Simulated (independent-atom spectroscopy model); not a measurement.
# X-ray reflectivity of CaF₂ / In₂O₃ / ZrO₂ / MgO

Simulated: specular X-ray reflectivity by Parratt recursion with Névot-Croce roughness and Henke factors; no beam divergence or background; θ is the grazing angle of incidence, not 2θ. Photon energy 8047.8 eV; layers from the top.

```csv
layer,density (g/cm³),thickness (nm),roughness of its top (nm)
CaF₂,3.15,5.17,0.14
In₂O₃,6.68,17.6,0.82
ZrO₂,5.06,36,0.89
MgO,3.58,substrate,0.54
```

(θ (°), log₁₀ R): (0.070, -0.01), (0.090, -0.01), (0.110, -0.02), (0.130, -0.02), (0.150, -0.02), (0.170, -0.03), (0.190, -0.03), (0.210, -0.04), (0.230, -0.05), (0.250, -0.06), (0.270, -0.07), (0.290, -0.09), (0.310, -0.13), (0.330, -0.22), (0.350, -0.38), (0.370, -0.68), (0.390, -1.14), (0.410, -2.06), (0.430, -2.10), (0.450, -2.44), (0.470, -2.16), (0.490, -2.33), (0.510, -2.96), (0.530, -3.43), (0.550, -2.82), (0.570, -2.47), (0.590, -2.62), (0.610, -3.12), (0.630, -2.90), (0.650, -2.91), (0.670, -3.19), (0.690, -2.70), (0.710, -2.50), (0.730, -2.60), (0.750, -2.65), (0.770, -2.54), (0.790, -2.63), (0.810, -2.95), (0.830, -2.97), (0.850, -2.86), (0.870, -3.00), (0.890, -3.05), (0.910, -2.85), (0.930, -2.84), (0.950, -3.05), (0.970, -3.14), (0.990, -3.10), (1.010, -3.28), (1.030, -3.63), (1.050, -3.53), (1.070, -3.43), (1.090, -3.62), (1.110, -3.71), (1.130, -3.55), (1.150, -3.61), (1.170, -4.00), (1.190, -4.16), (1.210, -4.04), (1.230, -4.32), (1.250, -4.61)

The reflectivity stays below one half from 0.35° on. Away from its ends the grid shows 11 minima deeper than 0.02 in log₁₀ R, and log₁₀ R is -4.6 at 1.25°. Above the critical angle this step would barely resolve the fastest fringes.
